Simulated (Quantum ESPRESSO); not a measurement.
KSc(MoO4)2, space group P-3m1 (No. 164):

```
CELL_PARAMETERS angstrom
      5.88499     0.00000     0.00000
     -2.94250     5.09655     0.00000
      0.00000     0.00000     7.40487
ATOMIC_POSITIONS crystal
  K  0.00000 0.00000 0.50000
  Sc 0.00000 0.00000 0.00000
  Mo 0.33333 0.66667 0.24818
  Mo 0.66667 0.33333 0.75182
  O  0.32900 0.16450 0.82808
  O  0.67100 0.83550 0.17192
  O  0.83550 0.16450 0.82808
  O  0.16450 0.83550 0.17192
  O  0.83550 0.67100 0.82808
  O  0.16450 0.32900 0.17192
  O  0.33333 0.66667 0.48437
  O  0.66667 0.33333 0.51563
```
Geometry: a computed entry of the Materials Project; it was not checked against measured cells. It is KSc(MoO4)2 in P-3m1; whether this form has been observed was not checked. Stability against distortions was not tested. Forces on the atoms reach 0.97 eV/Å at this level. The run has no spin polarisation.

```json
[
 {"site": "K", "Wyckoff letter": "b", "site symmetry": "-3m"},
 {"site": "Sc", "Wyckoff letter": "a", "site symmetry": "-3m"},
 {"site": "Mo", "Wyckoff letter": "d", "site symmetry": "3m"},
 {"site": "O1", "Wyckoff letter": "i", "site symmetry": "m"},
 {"site": "O2", "Wyckoff letter": "d", "site symmetry": "3m"}
]
```

Cores are frozen. Against all-electron runs on small test molecules, this scheme's |Vzz| missed by +10 % on K, −11 % on Sc, +6 % on Mo, −2 to +6 % on O.

Problem. Where does symmetry force the field gradient to vanish or to be axial, and what does a PBE PAW density (pw.x of a modified build of Quantum ESPRESSO, JTH datasets) with the all-electron reconstruction of Petrilli and co-workers give?

Solution. 
| site | by symmetry | Vzz (a.u.) | η_Q |
|---|---|---|---|
| K | axial, η = 0 (an axis of order 3 or more) | -0.197 | 0.00 |
| Sc | axial, η = 0 (an axis of order 3 or more) | -0.111 | 0.00 |
| Mo | axial, η = 0 (an axis of order 3 or more) | 0.270 | 0.00 |
| O1 | η is free | 0.299 | 0.42 |
| O2 | axial, η = 0 (an axis of order 3 or more) | 0.062 | 0.00 |
